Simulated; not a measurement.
TaTe (CsCl type), relaxed with r²SCAN (plane waves, PAW): a = 3.4042 Å, b = 3.4042 Å, c = 3.4042 Å, α = 90.00°, β = 90.00°, γ = 90.00°.

| Property | Result |
|---|---|
| ΔH_f (eV/atom) | 0.22 |
| B₀ by P(V) fit (GPa) | 153 |

Problem. The same phase is relaxed and computed with PBE in the same code. What are the cell and these values now?

Solution. a = b = c = 3.419 Å, α = β = γ = 90.00°.

ΔH_f (eV/atom): 0.21
B₀ by P(V) fit (GPa): 145

Typed or built starts, not in the databases checked: TaTe, CsCl type. All cells were relaxed under the symmetry of their starts (and spin orders); stability against distortions was not tested throughout. Rows with no word on spin ran without spin polarisation. Scalar-relativistic: spin–orbit coupling is off unless named, which matters more the heavier the elements.

Potentials: the later of the program's two PAW sets.

The program is a plane-wave DFT code.

Formation energies count from the lowest solids of the elements computed at the same level, not from gases.
